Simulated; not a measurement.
CrCuO2 (delafossite type, space group R-3m)

```xyz
4
Lattice="1.5064 0.8697 5.7051 -1.5064 0.8697 5.7051 0.0000 -1.7394 5.7051" Properties=species:S:1:pos:R:3 pbc="T T T"
Cu     0.0000     0.0000     0.0000
Cr     0.0000     0.0000     8.5576
O      0.0000     0.0000     1.8562
O      0.0000     0.0000    15.2591
```

In this cell atom 3 (O, nearest neighbour Cu at 1.856 Å; its periodic images, 3.0 Å or more away, move with it) is moved by s along Cartesian [110], unit vector (0.707, 0.707, 0.000); all other atoms and the cell stay fixed.

These are PBE (plane waves to 420 eV, PAW, scalar-relativistic) values and carry that method's errors. k mesh 10×10×10 (Γ-centred), Fermi-Dirac smearing 0.05 eV. E stands for the smeared free energy. As the smearing reaches across the gap at some points, energies and forces of such displacements shift with the k mesh and the smearing. CrCuO2 is run spin-polarised and with no Hubbard U. CrCuO2 was relaxed with its symmetry unable to fall. Relaxed CrCuO2 ends ferromagnetic. The PAW data are the program's earlier set. The magnetic order is the one the run started from; other orders were not tried. The zero of ΔE is the undisplaced structure.

Q: Predict the ΔE (eV/cell) at s (Å) = -0.560, -0.448, -0.224, -0.112, 0.112, 0.336, 0.448, 0.560.

A: 
| s (Å) | ΔE (eV/cell) |
|---|---|
| -0.560 | 2.165 |
| -0.448 | 1.296 |
| -0.224 | 0.283 |
| -0.112 | 0.066 |
| 0.112 | 0.059 |
| 0.336 | 0.483 |
| 0.448 | 0.810 |
| 0.560 | 1.181 |

(For displaced atoms, the force is minus the slope of the energy, and its curvature is a force constant, which sets phonon frequencies.)
